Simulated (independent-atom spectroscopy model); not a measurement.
## Zn₃SbN₃: ion backscattering

Material: Zn₃SbN₃, density 5.886 g/cm³ (from a DFT-relaxed cell). Simulated ion backscattering from a thin film (Rutherford cross sections with L'Ecuyer screening, mean atomic weights, no energy loss or resonances); ideal resolution, and atoms about as light as the ion give no peak.

Conditions: 2 MeV ⁴He ions, scattering angle 160°.

```
energy (keV)  assignment  relative intensity  kinematic factor  cross section (b/sr)
         639           N                 4.7            0.3194                0.0574
        1577          Zn               100.0            0.7884                  1.23
        1760          Sb                96.4            0.8802                  3.54
```

Problem. How do the shares of the listed intensity compare with the atomic fractions?

Solution. Zn: 49.7 % of the intensity, 42.9 % of the atoms; Sb: 47.9 % of the intensity, 14.3 % of the atoms; N: 2.3 % of the intensity, 42.9 % of the atoms. The Rutherford cross section grows roughly as Z².
